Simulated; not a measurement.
**Y4CdPt: do the settings matter for the field gradients?**

Cell: a computed structure from the Materials Project (it need not be an observed phase), atoms as given.

Space group F-43m (No. 216); a = 13.7162 Å.

```
site  Wyckoff  site symmetry       x       y       z
  Y1      16e            .3m  0.1023  0.6023  0.3977
  Y5      24g           2.mm  0.7500  0.4401  0.7500
 Y11      24f           2.mm  0.5000  0.3136  0.5000
  Cd      16e            .3m  0.3312  0.8312  0.1688
  Pt      16e            .3m  0.8931  0.3931  0.6069
```

One atom of each set is listed; the run and its k-mesh use a cell of 24 atoms with edges of 9.70, 9.70, 9.70 Å.

Reference run. All values are calculated (DFT, PBE, plane waves and PAW, scalar-relativistic, 420 eV cutoff, Γ-centred 4×4×4 k-points, Fermi–Dirac smearing 0.05 eV), not measured.

Problem. The input is changed as follows: `kpoints.mp_grid.shift`: not typed → [0.5, 0.5, 0.5]. What happens to V_zz (10²¹ V/m²) and η?

Solution. 

| site | V_zz reference | η reference | V_zz changed | η changed |
| --- | --- | --- | --- | --- |
| Y1 | -0.15 | 0.00 | -0.12 | 0.51 |
| Y3 | -0.15 | 0.00 | -0.15 | 0.00 |
| Y5 | -7.72 | 0.11 | -7.72 | 0.10 |
| Y6 | -7.72 | 0.11 | -7.76 | 0.10 |
| Y11 | 1.34 | 0.18 | 1.34 | 0.12 |
| Y12 | 1.34 | 0.18 | 1.33 | 0.23 |
| Cd17 | 2.56 | 0.00 | 2.67 | 0.07 |
| Cd19 | 2.56 | 0.00 | 2.70 | 0.00 |
| Pt | 33.2 | 0.00 | 33.3 | 0.01 |

The largest change of V_zz is on Cd19, from 2.56 to 2.70. In per cent, |V_zz| changes by 0 to +1 on Y, +4 to +5 on Cd, 0 on Pt (all sites that start above 2). Where |V_zz| stays above 0.1, η moves most on Y1, from 0.00 to 0.51. That the mesh alone moves the values this far shows that they aren't yet converged in k-points. Symmetry makes η zero on Y1, Cd17, Pt; the changed mesh lacks the crystal's symmetry, and the η that it gives there is an artefact. SCF iterations: 9 and 9. New warnings: symmetry narrowed by mesh.

On the reference run: With no gap above 0.1 eV, as in a metal, the gradients can converge slowly in k. Spin–orbit coupling is left out, which by the program's warning shifts gradients at and beside heavy atoms such as Pt by some per cent, and by up to a factor of two.

Run times: of two timed runs behind this (inputs of 24 atoms), the shorter took 2.4 min of wall time and the longer 4 min, on 2 threads of Arm Neoverse N1. Launch command: `dft run input.yaml --threads 2 --pin off --max-ram 5120MiB --backend cpu --events-out ev --progress --plain --runs-dir out`. The hosts were shared with other jobs. The program was a development build.
